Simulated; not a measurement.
# Formation energy of PaNi2, relaxed from a MoPt2-type start to space group I4/mmm (read at 0.02 Å)

Level of theory: DFT, PBEsol, scalar-relativistic, collinear spin; plane waves to 420 eV with PAW datasets, Γ-centred 14×14×14 mesh, 0.05 eV Gaussian smearing. The datasets are the program's generated set soft_2.

The start was a prototype's sites filled with these elements, not a measured cell.

The structure is tetragonal, space group I4/mmm (No. 139). The conventional cell has a = 3.361 Å, b = 3.361 Å, c = 8.320 Å, α = 90.00°, β = 90.00°, γ = 90.00°. Pa (site symmetry 4/mmm) is surrounded by 10 Ni at 2.73 to 2.78 Å. Ni (site symmetry 4mm) is surrounded by 5 Ni at 2.70 to 2.87 Å and 5 Pa at 2.73 to 2.78 Å. (Shells end 15 % past the nearest neighbour.)

The elements were computed in their standard states with the same datasets, cutoff and functional (metals past bismuth relaxed, though not below 94.5 % of their measured volumes, the rest of the way estimated from pressure and bulk modulus). Total energies depend on the potentials used, so only differences within one code and one set of settings carry meaning.

Energy of the relaxed cell (3 atoms, smearing extrapolated to zero): -25077.455 eV. Elements, in eV/atom: Pa -13466.883, Ni -5804.974.

Question: What is the formation energy?

Answer: [-25077.455 − (1 × -13466.883 + 2 × -5804.974)] / 3 = -0.21 eV/atom, or -20 kJ per mole of atoms.

The value is for 0 K, without zero-point energy. A negative value shows stability against the elements alone, not against other compounds or structures.

The calculation's cell holds 49 valence electrons, an odd number. Without magnetic order each band takes two, so one stays part-filled and the crystal must be a metal. (Only strong correlation, outside this picture, could make a Mott insulator of it.)

For elements this heavy, spin–orbit coupling would shift levels and gaps; it isn't included here. The starting moments died out; a magnetic state reached from other starts isn't excluded.

The run behind this (3 atoms in its input, 2 SCF iterations) needed 52 s (wall time) on 4 threads (processor not recorded). The program was a development build.
